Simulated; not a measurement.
Given:

YN:
```yaml
crystal:
  lattice:
    - [0.00000, 2.44098, 2.44098]
    - [2.44098, 0.00000, 2.44098]
    - [2.44098, 2.44098, 0.00000]
  atoms:
    - { symbol: N, position: [0.00000, 0.00000, 0.00000] }
    - { symbol: Y, position: [0.50000, 0.50000, 0.50000] }
```

This is the HSE06-relaxed structure.

Question: All from HSE06 (plane waves, PAW), unless another level is named. Predict the smallest direct gap on the standard path.

Answer: 1.54 eV.

Question: Give the band gap.

Answer: 1.08 eV (indirect).

Question: Predict the valence-band maximum.

Answer: at Γ.

Question: What about the conduction-band minimum?

Answer: at X (3 equivalent valleys).

Space group Fm-3m (rock salt). Symmetry was held in the HSE06 relaxation. The run is not spin-polarised. The hybrid was solved on a coarse mesh, the path and, where they were found, the r²SCAN edge points; its band edges are the extreme levels among these. Scalar-relativistic: spin–orbit coupling is off unless named, which matters more the heavier the elements.

Potentials: the later of the program's two PAW sets.
